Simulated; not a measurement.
Input:

Input:
```yaml
crystal:
  lattice:
    - [0.0, 2.6573004966, 2.6573004966]
    - [2.6573004966, 0.0, 2.6573004966]
    - [2.6573004966, 2.6573004966, 0.0]
  atoms:
    - { symbol: Co, position: [0.0, 0.0, 0.0] }
    - { symbol: Si, position: [0.75, 0.75, 0.75] }
    - { symbol: Si, position: [0.25, 0.25, 0.25] }
kpoints:
  mp_grid: { grid: [13, 13, 13] }
  band_path:
    path:
      - [[0.0, 0.0, 0.0], [0.5, 0.0, 0.5], [0.625, 0.25, 0.625]]  # Γ-X-U
      - [[0.375, 0.375, 0.75], [0.0, 0.0, 0.0], [0.5, 0.5, 0.5], [0.5, 0.25, 0.75], [0.5, 0.0, 0.5]]  # K-Γ-L-W-X
    npoints: 18
hamiltonian:
  xc: r2scan
  pseudopotentials: { paw: { folder: ./paw }, kind: paw }
scf:
  n_extra_bands: 8
  convergence: { dr2_threshold: 0.0000000001 }
  occupations: { method: gaussian, width: 0.05 }
checkpoint: { write: metal.run }
output:
  forces: true
  stress: true
  eigenvalues: true
  cutoff_correction: 700 eV
  dos:
    e_range: [-15.0, 12.0]
    de: 0.05
    nscf_kmesh: { grid: [20, 20, 20] }
    projected: { site_lists: { cell: [Co, Si] } }
```

Output (shortened):

```
Pseudopotential: Co, paw, valence charge 17
Pseudopotential: Si, paw, valence charge 4
Functional definition: r2SCAN
Crystal: 3 atoms, lattice volume = 37.528 Å³
Basis set: ecut = 500 eV, 941 PW (Γ), exchange–correlation on 120×120×120 points (64 copies of the dense FFT grid, shifted against one another)
Bands: 21, of which v1, the nominal top of the filled ones, is band 13 counted from 1 (12 counted from 0)
Symmetry: 48 space group operations
Space group: Fm-3m (ITA 225), of the structure as read, at distance tolerance 3.3e-5 Å
k-points: 84 of 2197
SCF iter   1: F=—  HF=-6411.933850 eV  |F-HF|=—  |Δ(HF+E_count)|=         —  Δρ=1.61e-1  dr2=1.02e1  dr2_τ=1.78e-1  ethr=3.10e-3  ⟨swp⟩=6.0  Hψ=9450  notcnv=0  defer=22
preconditioner: auto → Kerker (q_TF=auto, 2.550 Å⁻¹)
SCF iter   2: F=—  HF=-6411.918952 eV  |F-HF|=—  |Δ(HF+E_count)|=   1.49e-2  Δρ=1.79e-1  dr2=6.81e0  dr2_τ=9.34e-2  ethr=3.10e-3  ⟨swp⟩=3.0  Hψ=4502  notcnv=0  defer=209
SCF iter   3: F=—  HF=-6411.036491 eV  |F-HF|=—  |Δ(HF+E_count)|=   8.82e-1  Δρ=4.72e-2  dr2=1.28e0  dr2_τ=4.06e-3  ethr=3.10e-3  ⟨swp⟩=2.7  Hψ=4058  notcnv=0  defer=204
SCF iter   4: F=—  HF=-6410.878426 eV  |F-HF|=—  |Δ(HF+E_count)|=   1.58e-1  Δρ=2.87e-2  dr2=1.84e-1  dr2_τ=2.17e-3  ethr=3.10e-3  ⟨swp⟩=2.0  Hψ=2881  notcnv=0  defer=209
SCF iter   5: F=—  HF=-6410.893303 eV  |F-HF|=—  |Δ(HF+E_count)|=   1.49e-2  Δρ=1.01e-2  dr2=4.26e-2  dr2_τ=5.17e-4  ethr=7.36e-4  ⟨swp⟩=2.9  Hψ=2630  notcnv=0  defer=209
SCF iter   6: F=—  HF=-6410.887126 eV  |F-HF|=—  |Δ(HF+E_count)|=   6.18e-3  Δρ=7.59e-3  dr2=1.88e-2  dr2_τ=1.02e-4  ethr=1.70e-4  ⟨swp⟩=2.0  Hψ=2060  notcnv=0  defer=209
SCF iter   7: F=—  HF=-6410.885953 eV  |F-HF|=—  |Δ(HF+E_count)|=   1.17e-3  Δρ=6.29e-4  dr2=2.29e-4  dr2_τ=2.75e-6  ethr=7.50e-5  ⟨swp⟩=1.8  Hψ=1715  notcnv=0  defer=209
SCF iter   8: F=—  HF=-6410.885942 eV  |F-HF|=—  |Δ(HF+E_count)|=   1.01e-5  Δρ=3.46e-4  dr2=4.45e-5  dr2_τ=2.46e-7  ethr=9.17e-7  ⟨swp⟩=2.4  Hψ=2419  notcnv=0  defer=209
SCF iter  11: F=-6410.885933 eV  HF=-6410.885933 eV  |F-HF|=6.82e-11  |Δ(HF+E_count)|=  5.28e-11  Δρ=6.33e-7  dr2=9.02e-11  dr2_τ=3.21e-12  ethr=1.00e-12  ⟨swp⟩=9.7  Hψ=10120  notcnv=0
SCF 1 converged in 11 iterations: F = -6410.885933 eV  dr2 = 9.02e-11
NSCF: frozen V_eff on 110 k-points
NSCF: frozen V_eff on 256 k-points
SCF converged after 11 iterations
Free energy (F): -6410.885933 eV
Harris-Foulkes:  -6410.885933 eV  (|F-HF|=6.82e-11)
Internal energy: -6410.884379 eV  (E = F + TS)
E sigma→0 (E₀):  -6410.885156 eV
Entropy (-TS):   -0.001555 eV (-0.518 meV/atom)
Estimated correction to a cutoff of 700 eV: -0.002918 eV
Fermi energy:    13.143766 eV
--- Per-component energies (eV) ---
  E_band       = -300.844305
  E_kinetic    = 385.796676
  E_local      = -3888.489124  (includes V_loc(G=0)·N_el)
  E_nonlocal   = 481.086083
  E_hartree    = 1768.676714
  E_xc         = -196.555727
  E_vxc        = -238.181284  (∫ρ·V_xc dr)
  E_paw        = -2624.404184  (= ΣΔE_a)
  E_vpaw       = -592.887113  (= ΣTr[D̂ρ^β])
  E_aug_tail   = -0.000055  (compensation charges beyond the density's cutoff)
  E_vtau       = 14.477334  (kinetic-family band-sum trace: ∫τ·v_τ [+ j·A + Jᵃ·Aᵃ] dr)
  E_ewald      = -2336.546690
  E_core_change = -0.448072  (= ΣΔE_core)
  E_smearing   = -0.001555  (= −TS)
  E_closure    =  0.000000  (closes the sum)
  Σ components = -6410.885933   (vs F -6410.885933, Δ=0.00e0)
  [band-id]    e_kinetic+e_local+e_nonlocal+2·e_hartree+e_vxc+e_vpaw+e_augmentation_tail+e_vtau = -300.844055   (vs E_band -300.844305, Δ=2.50e-4)
--- Forces (eV/Å), atoms counted from 1 ---
  atom   1  Co     0.00000000     0.00000000     0.00000000
  atom   2  Si     0.00000000     0.00000000     0.00000000
  atom   3  Si     0.00000000     0.00000000     0.00000000
  max |Σ_I F_I| component: 3.70e-17 eV/Å
--- Stress (GPa, compression-positive) ---
       -0.000152       0.000000       0.000000
        0.000000      -0.000152       0.000000
        0.000000       0.000000      -0.000152
  P = ⅓ Tr σ = -0.0002 GPa (-0.002 kbar)
--- Band table (eV; the first three rows and the last of 84) ---
  k-point 0: bands = ["-85.0350", "-46.9462", "-46.9462", "-46.9462", "-0.8285", "8.7873", "8.7873", "8.7873", "11.0598", "11.0598", "14.6488", "16.7323", "16.7323", "16.7323", "16.9027", "16.9027", "16.9027", "19.3899", "19.3899", "19.3899", "21.7562"]
  k-point 1: bands = ["-85.0350", "-46.9464", "-46.9462", "-46.9462", "-0.7320", "8.5653", "8.8221", "8.8221", "11.0309", "11.0309", "14.6090", "15.4852", "16.0721", "16.0721", "17.5914", "17.5914", "18.3552", "19.0178", "19.0178", "19.2249", "22.4062"]
  k-point 2: bands = ["-85.0350", "-46.9469", "-46.9463", "-46.9463", "-0.4440", "7.9515", "8.9190", "8.9190", "10.9649", "10.9649", "13.6194", "15.3496", "15.3496", "15.4949", "17.9011", "17.9011", "18.8363", "18.9853", "18.9853", "19.7649", "23.7542"]
  k-point 83: bands = ["-85.0348", "-46.9487", "-46.9484", "-46.9475", "4.2450", "4.7819", "6.7063", "6.9199", "10.5902", "10.7793", "11.1914", "11.5949", "12.3930", "16.8790", "17.4106", "19.2872", "20.6209", "23.3798", "24.6445", "26.6589", "27.5895"]
```

Cost: about 40 core-seconds (a rough figure) on shared cores.

Symmetry was held in the r²SCAN relaxation. The run is not spin-polarised.

Potentials: the earlier of the program's two PAW sets. The files were generated under PBE; for other functionals the program regenerates the frozen cores, and for LDA and PBEsol the local potential too.

The program is a plane-wave DFT code.
